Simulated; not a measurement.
In PBEsol (plane waves, PAW), BP in the rock salt structure (Fm-3m) relaxes to a = 4.289 Å. P has 6 nearest neighbours from 2.14 Å (octahedral); B has 6 nearest neighbours from 2.14 Å (octahedral). Its formation energy from the elements is 0.54 eV/atom, with no fitted shifts.

Electronic character: metallic (no gap).

The bulk modulus is 174 GPa. The relaxed-ion elastic constants in GPa are C11 = 240, C12 = 137, C44 = 61.2. The elastic constants imply a Debye temperature near 629 K. The highest mode at Γ lies at 53 cm⁻¹.

The start of the workflow was typed in or built on a structure type; neither database checked (COD, Materials Project) lists it. It is not the phase usual at ambient conditions (space group No. 216). The PBEsol relaxation kept the symmetry of its start; of distortions, only those at the zone centre were tested. Its formation energy is positive at this level, so the cell may be metastable or incomplete. As this level gives no gap, shear constants depend on the k-mesh and smearing (Fermi–Dirac, 0.1 eV here). As this level gives no gap, phonon frequencies hold no LO–TO term and depend on the k-mesh and smearing (Fermi–Dirac, 0.1 eV here). The references are the lowest solids computed at this level, not always the standard phases.

Potentials: the earlier of the program's two PAW sets. The files were generated under PBE; for other functionals the program regenerates the frozen cores, and for LDA and PBEsol the local potential too.
